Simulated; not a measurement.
# NaTiO2: a prediction, then the measurements

Level of theory: DFT PBE, scalar-relativistic, plane waves, PAW.

Settings: cutoff 420 eV, Γ-centred mesh 18×18×18 on the computed 4-atom cell, Gaussian smearing of 0.10 eV; no spin polarisation.

Relaxed structure:

```
Na Ti O
1.0
     1.49606    0.86375    5.54090
    -1.49606    0.86375    5.54090
     0.00000   -1.72750    5.54090
Na Ti O
1 1 2
Direct
  0.00000 0.00000 0.00000
  0.50000 0.50000 0.50000
  0.76380 0.76380 0.76380
  0.23620 0.23620 0.23620
```

| Item | Value |
| --- | --- |
| Space group | R-3m (No. 166) |
| Volume per atom | 72.5 bohr³ |
| Formation energy from the elements' standard states (uncorrected) | -2.437 eV/atom |
| Kohn–Sham band gap | none (metal) |
| Density of states at the Fermi level | 2.0 states/eV per cell |
| Orbital (Löwdin) character within 0.5 eV of the Fermi level | Ti 3d 85 %, O 2p 12 % |
| Bader charge by site (e) | Na (1 in the cell) 0.85, Ti (1 in the cell) 1.89, O (2 in the cell) -1.37 |

A magnetic start lost its moments in a first run, so spin was left out; other magnetic orders weren't tried.

**Against measurements.**

Against the measured lattice constant a of NaTiO2, 3.05414 Å (powder; quoted in “The electrochemical storage mechanism in oxy-hydroxyfluorinated anatase for sodium-ion batteries”, 2019, arxiv:1905.10211), the calculated 2.992 Å is off by -2.0 %. Against the measured lattice constant c of NaTiO2, 16.2412 Å (powder; quoted in “The electrochemical storage mechanism in oxy-hydroxyfluorinated anatase for sodium-ion batteries”, 2019, arxiv:1905.10211), the calculated 16.623 Å is off by +2.3 %. The calculation is for 0 K without zero-point motion.

It was relaxed from a Materials Project cell. Löwdin shares on free-atom orbitals overweight diffuse shells.

Cost: 3 of the runs behind this (inputs of 4 atoms) took 11 s to 23 min of wall time each, on one thread of Arm Neoverse N1. For example: PBE single point, 11 s; PBE cell relaxation, 23 min. Launch command: `dft run input.yaml --threads 1 --pin off --max-ram 2560MiB --backend cpu --events-out ev --progress --plain --runs-dir out`. Each time covers all that its run computed. The hosts were shared, and the program was a development build.
